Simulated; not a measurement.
SiO$_{2}$ in space group P4_12_12 (No. 92; Si on 4a, O on 8b), plane-wave PAW PBEsol. The conduction-band minimum lies at Γ, with 1 equivalent valley. Second derivatives d²E/dk² of the lowest band at one valley (eV·Å²), along Cartesian directions:

| direction | d²E/dk² |
|---|---|
| [100] | 14.13 |
| [010] | 14.13 |
| [001] | 14.18 |
| [110] | 14.13 |
| [101] | 14.16 |
| [011] | 14.16 |

Problem. Find the principal effective masses, the density-of-states mass and the conductivity mass.

Solution. Off-diagonal terms follow from H_xy = H[110] − (H_xx + H_yy)/2, and m*/mₑ = 7.620 eV·Å² over each eigenvalue: 0.54, 0.54, 0.54. One valley's DOS mass (m₁m₂m₃)^(1/3) = 0.54, conductivity mass 3/(Σ 1/mᵢ) = 0.54 mₑ.

Problem. What effective density of states Nc follows at 300 K for parabolic valleys?

Solution. Nc = 2.509e19 × 1 × (0.54)^(3/2) ≈ 1.0e19 cm⁻³.

The cell was relaxed with PBEsol under the symmetry of its start.

Potentials: the earlier of the program's two PAW sets. The files were generated under PBE; for other functionals the program regenerates the frozen cores, and for LDA and PBEsol the local potential too.

Edges and masses are those of Kohn–Sham bands, whose gap is no quasiparticle gap.
